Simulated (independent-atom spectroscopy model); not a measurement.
Simulated: specular X-ray reflectivity by Parratt recursion with Névot-Croce roughness and Henke factors; no beam divergence or background; θ is the grazing angle of incidence, not 2θ. Photon energy 10000 eV (λ = 1.2398 Å).

Task: A film of SnO₂ lies on GaN (density 6.15 g/cm³, roughness 0.2 nm). What thickness, density and surface roughness give this curve?

(θ (°), log₁₀ R): (0.080, -0.01), (0.110, -0.02), (0.140, -0.03), (0.170, -0.04), (0.200, -0.05), (0.230, -0.07), (0.260, -0.12), (0.290, -0.40), (0.320, -0.97), (0.350, -1.10), (0.380, -1.49), (0.410, -1.62), (0.440, -1.67), (0.470, -1.95), (0.500, -2.13), (0.530, -2.11), (0.560, -2.22), (0.590, -2.47), (0.620, -2.54), (0.650, -2.50), (0.680, -2.61), (0.710, -2.84), (0.740, -2.89), (0.770, -2.83), (0.800, -2.92), (0.830, -3.13), (0.860, -3.19), (0.890, -3.12), (0.920, -3.17), (0.950, -3.36), (0.980, -3.45), (1.010, -3.38), (1.040, -3.39), (1.070, -3.56), (1.100, -3.69), (1.130, -3.62), (1.160, -3.59), (1.190, -3.72), (1.220, -3.88), (1.250, -3.85), (1.280, -3.78), (1.310, -3.87), (1.340, -4.05), (1.370, -4.06), (1.400, -3.97), (1.430, -4.01), (1.460, -4.17), (1.490, -4.26), (1.520, -4.17), (1.550, -4.15), (1.580, -4.28), (1.610, -4.42), (1.640, -4.36), (1.670, -4.30), (1.700, -4.38), (1.730, -4.55), (1.760, -4.54), (1.790, -4.45), (1.820, -4.49), (1.850, -4.65)

Result: The curve was made with thickness 27 nm, density 6.64 g/cm³ and roughness 0.17 nm. In a fit the fringe spacing fixes the thickness, the fringe contrast, and the critical angle where the film's is the higher one, the density, and the decay at high angle the roughness. Three successive clear minima on this grid, from 1.49° to 1.73°, give λ/(2Δsin θ) ≈ 30 nm without a refraction correction.
